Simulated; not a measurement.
InP:
```yaml
crystal:
  lattice:
    - [4.13822, 0.00000, 0.00000]
    - [-2.06911, 3.58380, 0.00000]
    - [0.00000, 0.00000, 9.35104]
  atoms:
    - { symbol: In, position: [0.00000, 0.50000, 0.33333] }
    - { symbol: In, position: [0.50000, 0.50000, 0.66667] }
    - { symbol: In, position: [0.50000, 0.00000, 0.00000] }
    - { symbol: P, position: [0.00000, 0.50000, 0.83333] }
    - { symbol: P, position: [0.50000, 0.50000, 0.16667] }
    - { symbol: P, position: [0.50000, 0.00000, 0.50000] }
```

Relaxed with r²SCAN.

Problem. Give charges and volumes of the independent atoms from Bader basins, DFT-r²SCAN with PAW potentials.

Solution. 

| atom | Bader charge (e) | Bader volume (Å³) |
|---|---|---|
| In1 | +0.96 | 19.8 |
| P4 | -0.96 | 26.4 |

Space group P6_422. The start of the workflow was typed in or built on a structure type; neither database checked (COD, Materials Project) lists it. It is not the phase usual at ambient conditions (space group No. 216). The cell was relaxed with r²SCAN under the symmetry of its start; its stability against distortions is not shown here.

Potentials: the later of the program's two PAW sets.
